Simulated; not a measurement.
A geometry of BaF$_{2}$ away from equilibrium: step 2 of the relaxation of a relaxed BaF2 cell, doubled along one cell vector, shaken by Gaussian noise of σ = 0.08 Å a coordinate. These are PBE (plane waves to 420 eV, PAW, scalar-relativistic) values and carry that method's errors. Γ-centred k-mesh 7×4×4 on the run's cell (coarser than for final values), Fermi–Dirac smearing 0.05 eV.

```xyz
6
Lattice="3.4778 -0.0027 0.0004 -0.0054 6.9486 0.0036 0.0008 0.0038 7.0659" Properties=species:S:1:pos:R:3:forces:R:3 pbc="T T T" free_energy=-15141.933 pressure_GPa=1.6
Ba     1.5920     1.7592     3.5384   -0.0228   -1.0784    0.0844
Ba     1.7584     5.0922     3.5173   -0.0537    1.1461    0.1305
F     -0.0300    -0.0816     4.6944    0.0828   -0.0903    0.6779
F     -0.1721     3.4141     4.7540    0.0583    0.0157    0.5446
F     -0.1447     0.0559     2.3670   -0.0892   -0.0398   -0.7372
F     -0.0279     3.4566     2.3632    0.0246    0.0467   -0.7002
```

Positions in Å, forces in eV/Å, free energy of the cell in eV (comparable only within this code, potentials and settings). Largest force: 1.15 eV/Å, on Ba2 (atoms numbered as listed); the geometry lies 0.48 eV/atom above the end of its relaxation.

No spin polarisation in the result.

Of the parent cell (P4/mmm (No. 123)): it is a generated cell of BaF2: the first start was made by a random draw of sites in a space group, and the end was not matched to a known phase here, so it may be hypothetical. Known forms of BaF2 include space group No. 225.
